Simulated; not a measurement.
## Ca3Pd and its competing phases

Computed with an electronic-structure code, DFT PBE, scalar-relativistic, plane waves, PAW. All cells share a 420 eV cutoff and Γ-centred k meshes spaced at most about 0.3 Å⁻¹ (about 0.25 or finer for metals, 2π included). No spin polarisation.

Formation energies are uncorrected and refer to the elements' standard structures at the same level.

All energies are static (0 K, no zero-point motion).

The competitors are the elements and 7 reference phases of this chemical system (from databases or known types: Ca3Pd, Ca3Pd2, Ca5Pd2, CaPd, CaPd2, CaPd3, CaPd5), relaxed at the same level; other known phases may be missing.

The candidate was reached from: K3Na type (P6_3/mmc).

Space group P6_3/mmc (No. 194). a = 7.157 Å, b = 7.157 Å, c = 5.282 Å, α = 90.00°, β = 90.00°, γ = 120.00°
```csv
atom,site,symmetry,x,y,z
Ca,6h,mm2,0.1773,0.3547,0.2500
Pd,2d,-6m2,0.3333,0.6667,0.7500
```

Question: Where does it stand against these competitors?

Answer: Not the lowest form: another structure of the same formula lies lower. Its formation energy is -0.208 eV/atom. The lowest competing phase at this composition is this:

| phase | space group | source | share of atoms | ΔE_f (eV/atom) |
| --- | --- | --- | --- | --- |
| Ca3Pd | Pnma (No. 62) | Materials Project | 1.0000 | -0.438 |

The candidate lies 0.23 eV/atom above this phase. The candidate matches no cell in the subsets of the Crystallography Open Database and the Materials Project at hand. A phase this far over the hull is unlikely to be made. It has the Ni3Sn (D0_19) type.
